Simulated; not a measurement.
Total density of states per atom from r²SCAN in a plane-wave PAW code, in 0.25 eV bins, energy from the Fermi level:

```
E (eV) | states/eV/atom
    -7.85 | #### 0.15
    -7.60 | ##### 0.17
    -7.35 | ###### 0.19
    -7.10 | ##### 0.18
    -6.85 | ##### 0.19
    -6.60 | ###### 0.20
    -6.35 | ####### 0.23
    -6.10 | ######## 0.28
    -5.85 | ######### 0.32
    -5.60 | ######### 0.32
    -5.35 | ######### 0.32
    -5.10 | ######### 0.31
    -4.85 | ######### 0.30
    -4.60 | ######## 0.27
    -4.35 | ####### 0.26
    -4.10 | ######## 0.28
    -3.85 | ######### 0.32
    -3.60 | ########## 0.36
    -3.35 | ########### 0.38
    -3.10 | ############ 0.43
    -2.85 | ############# 0.45
    -2.60 | ############# 0.47
    -2.35 | ############## 0.50
    -2.10 | ################# 0.58
    -1.85 | ################# 0.58
    -1.60 | ################## 0.64
    -1.35 | ############ 0.42
    -1.10 | ######### 0.32
    -0.85 | ######## 0.28
    -0.60 | ######### 0.31
    -0.35 | ######### 0.33
    -0.10 | ######### 0.31
     0.15 | ######### 0.30
     0.40 | ####### 0.24
     0.65 | ########### 0.39
     0.90 | #################### 0.68
     1.15 | ################### 0.65
     1.40 | ########### 0.39
     1.65 | ################## 0.62
     1.90 | ################ 0.54
     2.15 | ######################### 0.88
     2.40 | ########################## 0.91
     2.65 | ########################### 0.95
     2.90 | ############################## 1.04
     3.15 | ################### 0.66
     3.40 | ############ 0.43
     3.65 | #################### 0.69
     3.90 | ######################## 0.83
     4.15 | ######################## 0.82
     4.40 | #################### 0.69
     4.65 | ################ 0.57
```

Which of these materials gives this?
(A) ScAl3, Cu3Au type
(B) TiAl3, I4/mmm (Al on 2b, Al on 4d, Ti on 2a)
(C) AlCo, nearly CsCl type
(D) Yb, fcc (Cu type)

A, ScAl3, Cu3Au type. Within 0.5 eV of the Fermi level: Al 3p 43 %, Sc 3d 42 %, Al 3s 9 %. Projections are on Löwdin-orthogonalised atomic valence shells; empty p or d shells of many metals are not among them.

Space group Pm-3m (Cu3Au type). The r²SCAN relaxation kept the symmetry of its start; of distortions, only those at the zone centre were tested. No spin polarisation was allowed.

Potentials: the later of the program's two PAW sets.
